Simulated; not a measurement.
Simulated powder pattern, Mo Kα, λ = 0.71073 Å (kinematic, ideal powder, no thermal factors, no anomalous dispersion; the 30 strongest lines at most, above 1 %, up to 2θ = 45°):

```json
[
 {"2θ (°)": "11.34", "I/Imax (%)": "18"},
 {"2θ (°)": "11.73", "I/Imax (%)": "77"},
 {"2θ (°)": "12.00", "I/Imax (%)": "54"},
 {"2θ (°)": "12.84", "I/Imax (%)": "100"},
 {"2θ (°)": "14.49", "I/Imax (%)": "21"},
 {"2θ (°)": "16.54", "I/Imax (%)": "8.9"},
 {"2θ (°)": "18.86", "I/Imax (%)": "27"},
 {"2θ (°)": "19.71", "I/Imax (%)": "66"},
 {"2θ (°)": "21.36", "I/Imax (%)": "53"},
 {"2θ (°)": "23.00", "I/Imax (%)": "13"},
 {"2θ (°)": "23.14", "I/Imax (%)": "56"},
 {"2θ (°)": "23.59", "I/Imax (%)": "20"},
 {"2θ (°)": "24.00", "I/Imax (%)": "7.7"},
 {"2θ (°)": "24.55", "I/Imax (%)": "5.0"},
 {"2θ (°)": "27.41", "I/Imax (%)": "9.1"},
 {"2θ (°)": "29.23", "I/Imax (%)": "21"},
 {"2θ (°)": "30.47", "I/Imax (%)": "11"},
 {"2θ (°)": "30.93", "I/Imax (%)": "17"},
 {"2θ (°)": "31.35", "I/Imax (%)": "11"},
 {"2θ (°)": "32.45", "I/Imax (%)": "15"},
 {"2θ (°)": "33.99", "I/Imax (%)": "9.1"},
 {"2θ (°)": "34.49", "I/Imax (%)": "12"},
 {"2θ (°)": "35.50", "I/Imax (%)": "22"},
 {"2θ (°)": "36.64", "I/Imax (%)": "13"},
 {"2θ (°)": "38.25", "I/Imax (%)": "8.5"},
 {"2θ (°)": "40.04", "I/Imax (%)": "7.2"},
 {"2θ (°)": "41.87", "I/Imax (%)": "12"},
 {"2θ (°)": "41.94", "I/Imax (%)": "8.2"},
 {"2θ (°)": "42.21", "I/Imax (%)": "5.9"},
 {"2θ (°)": "43.39", "I/Imax (%)": "11"}
]
```

The pattern belongs to a structure relaxed with DFT-PBEsol with PAW potentials.

### Question
Which of these materials gives this?
(A) ZnInNO, P3m1 (In on 1b, Zn on 1c, O on 1b, N on 1c)
(B) AlP, P6_222 (Al on 3d, P on 3c)
(C) InP, P6_3mc (In on 2b, P on 2b, In on 2a, P on 2a)
(D) InSb, NiAs type

### Answer
C, InP, P6_3mc (In on 2b, P on 2b, In on 2a, P on 2a)

### Question
Give the lattice parameters.

### Answer
a = 4.153 Å, c = 13.597 Å.

The start of the workflow was typed in or built on a structure type; the Crystallography Open Database copy checked does not list it. It is not the phase usual at ambient conditions (space group No. 216). The cell was relaxed with PBEsol under the symmetry of its start; its stability against distortions is not shown here.

Potentials: the earlier of the program's two PAW sets. The files were generated under PBE; for other functionals the program regenerates the frozen cores, and for LDA and PBEsol the local potential too.
